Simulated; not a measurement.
TePb:
```xyz
2
Lattice="0.0000 3.2843 3.2843 3.2843 0.0000 3.2843 3.2843 3.2843 0.0000" Properties=species:S:1:pos:R:3 pbc="T T T"
Pb     0.0000     0.0000     0.0000
Te     3.2843     3.2843     3.2843
```

Relaxed with PBE. Special points in fractions of this cell's reciprocal vectors: Γ (0.000, 0.000, 0.000); X (0.500, 0.000, 0.500); U (0.625, 0.250, 0.625); K (0.375, 0.375, 0.750); L (0.500, 0.500, 0.500); W (0.500, 0.250, 0.750).

### Question
List the band energies nearest the valence-band maximum at these points for DFT-PBE with PAW potentials.

### Answer
In eV from the valence-band maximum; about four levels below and three above (degenerate sets whole), none deeper than 8.9 eV; points with the same levels are listed once.

```csv
k,below,above
Γ,-5.71 -1.16 -1.16 -1.16,4.02 4.02 4.02
X,-7.20 -4.12 -2.52 -2.52,3.51 5.30 5.30
U,-7.78 -3.76 -2.05 -1.88,3.53 3.73 5.22
L,-8.33 -0.74 -0.74 0.00,0.83 1.39 1.39
W,-7.80 -3.44 -3.44 -0.28,1.73 5.20 5.20
```

Space group Fm-3m (rock salt). Symmetry was held in the PBE relaxation. The volume moved by -18 % from the start of the relaxation. Scalar-relativistic: spin–orbit coupling is off unless named, which matters more the heavier the elements.

Potentials: the later of the program's two PAW sets.
